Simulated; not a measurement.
AlCl3 in space group C2/m (No. 12; Al on 4g, Cl on 4i, Cl on 8j), DFT-LDA with PAW potentials. The conduction-band minimum lies at L2, with 2 equivalent valleys. Second derivatives d²E/dk² of the lowest band at one valley (eV·Å²), along Cartesian directions:

```tsv
direction	d²E/dk²
[100]	9.811
[010]	7.360
[001]	9.138
[110]	7.087
[101]	9.981
[011]	6.087
```

**Question.** Find the principal effective masses, the density-of-states mass and the conductivity mass.

**Answer.** Off-diagonal terms follow from H_xy = H[110] − (H_xx + H_yy)/2, and m*/mₑ = 7.620 eV·Å² over each eigenvalue: 0.66, 0.84, 1.3. One valley's DOS mass (m₁m₂m₃)^(1/3) = 0.91, conductivity mass 3/(Σ 1/mᵢ) = 0.87 mₑ.

**Question.** What effective density of states Nc follows at 300 K for parabolic valleys?

**Answer.** Nc = 2.509e19 × 2 × (0.91)^(3/2) ≈ 4.4e19 cm⁻³.

**Question.** With the computed static dielectric constant 5.67 (mean of the diagonal), estimate a hydrogenic donor's binding energy and radius.

**Answer.** E = 13.606 eV × 0.87/5.67² ≈ 370 meV; a = 0.529 Å × ε/m* ≈ 3.4 Å. Semilocal masses tend to be too small when the gap is underestimated.

The workflow started from a Materials Project entry (that database holds measured and hypothetical structures alike); the Crystallography Open Database files this formula in space group No. 12, but the cells were not matched. Its standing as an ambient phase is unchecked. The cell was relaxed with LDA under the symmetry of its start; its stability against distortions is not shown here. A crystal of weakly bound layers computed without a dispersion correction: the cell and the soft elastic constants depend strongly on that.

Potentials: the earlier of the program's two PAW sets. The files were generated under PBE; for other functionals the program regenerates the frozen cores, and for LDA and PBEsol the local potential too.
